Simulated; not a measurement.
According to PBE in a plane-wave PAW code, K$_{3}$AuO in the anti-perovskite structure (Pm-3m) relaxes to a = 5.315 Å. Au has 12 nearest neighbours from 3.76 Å (cuboctahedral); O has 6 nearest neighbours from 2.66 Å (octahedral). Against the elements it lies at -0.74 eV/atom, with no fitted shifts.

It is gapped at this level: 0.56 eV (indirect). The valence maximum lies at Γ and the conduction minimum at X (3 equivalent valleys). The electron mass is 0.25, 0.46, 0.46 mₑ (principal values).

The bulk modulus is 18.6 GPa.

The workflow started from an entry of the Crystallography Open Database (COD). Its standing as an ambient phase is unchecked. Symmetry was held in the PBE relaxation; its stability against distortions is not shown here. The references are the lowest solids computed at this level, not always the standard phases (solids in place of the gases). Spin–orbit coupling is left out wherever it is not named.

Potentials: the later of the program's two PAW sets.
